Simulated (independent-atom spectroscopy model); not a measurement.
## X-ray reflectivity of Cr / SiO₂

Model calculation of the specular X-ray reflectivity by Parratt recursion with Névot-Croce roughness and Henke factors; no beam divergence or background; θ is the grazing angle of incidence, not 2θ. Photon energy 17479.3 eV; layers from the top.

```
layer  density (g/cm³)  thickness (nm)  roughness of its top (nm)
   Cr             6.34            4.45                       0.17
 SiO₂              2.2       substrate                       0.35
```

(θ (°), log₁₀ R): (0.100, -0.09), (0.150, -0.61), (0.200, -0.97), (0.250, -1.33), (0.300, -1.72), (0.350, -2.16), (0.400, -2.71), (0.450, -3.42), (0.500, -3.82), (0.550, -3.51), (0.600, -3.34), (0.650, -3.32), (0.700, -3.41), (0.750, -3.59), (0.800, -3.87), (0.850, -4.25), (0.900, -4.68), (0.950, -4.80), (1.000, -4.61), (1.050, -4.47), (1.100, -4.43), (1.150, -4.49), (1.200, -4.62), (1.250, -4.83), (1.300, -5.09), (1.350, -5.34), (1.400, -5.42), (1.450, -5.36), (1.500, -5.29), (1.550, -5.27), (1.600, -5.32), (1.650, -5.42), (1.700, -5.57), (1.750, -5.74), (1.800, -5.88), (1.850, -5.96), (1.900, -5.97), (1.950, -5.96), (2.000, -5.98), (2.050, -6.03), (2.100, -6.11), (2.150, -6.21), (2.200, -6.32), (2.250, -6.42), (2.300, -6.49), (2.350, -6.53), (2.400, -6.57), (2.450, -6.61), (2.500, -6.66), (2.550, -6.73), (2.600, -6.81), (2.650, -6.90), (2.700, -6.97), (2.750, -7.04), (2.800, -7.10), (2.850, -7.15), (2.900, -7.21), (2.950, -7.27), (3.000, -7.33), (3.050, -7.40)

The reflectivity stays below one half from 0.15° on. Away from its ends the grid shows 3 minima deeper than 0.02 in log₁₀ R, and log₁₀ R is -7.4 at 3.05°.
